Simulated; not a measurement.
CaC₂:
```xyz
3
Lattice="-1.9451 1.9451 3.1957 1.9451 -1.9451 3.1957 1.9451 1.9451 -3.1957" Properties=species:S:1:pos:R:3 pbc="T T T"
Ca     0.0000     0.0000     0.0000
C      0.0000     0.0000     3.8259
C      0.0000     0.0000     2.5655
```

Relaxed with PBE. Special points in fractions of this cell's reciprocal vectors: Γ (0.000, 0.000, 0.000); X (0.000, 0.000, 0.500); P (0.250, 0.250, 0.250); N (0.000, 0.500, 0.000); M (0.500, 0.500, -0.500); S (0.343, 0.657, -0.343); S0 (-0.343, 0.343, 0.343); R (-0.185, 0.185, 0.500); G (0.500, 0.500, -0.185).

Problem. List the band energies nearest the valence-band maximum at these points for the unnamed program at the PBE level (PAW).

Solution. In eV from the valence-band maximum; about four levels below and three above (degenerate sets whole), none deeper than 8.9 eV; points with the same levels are listed once.

| k | below | above |
|---|---|---|
| Γ | -2.60 -2.27 -0.88 -0.88 | 3.24 3.24 4.46 |
| X | -3.07 -2.61 -1.47 -1.03 | 1.36 5.91 6.48 |
| P | -3.51 -2.20 -2.20 -0.37 | 3.40 3.40 6.72 |
| N | -4.22 -2.26 -1.70 -0.77 | 4.89 5.91 6.13 |
| M | -4.49 -1.51 -1.51 -0.01 | 3.35 5.96 6.33 |
| S | -4.08 -2.59 -1.70 -0.38 | 4.98 5.49 6.15 |
| R | -3.68 -2.38 -2.03 -0.60 | 2.96 6.12 6.15 |

Space group I4/mmm (MoSi2 or CaC2 type). The first step of the workflow began from a Materials Project structure, measured or hypothetical; the Crystallography Open Database copy checked does not list it. COD files the formula under space group No. 2, so this cell is another polymorph or a model. Its standing as an ambient phase is unchecked. The PBE relaxation kept the symmetry of its start; its stability against distortions is not shown here.

Potentials: the later of the program's two PAW sets.
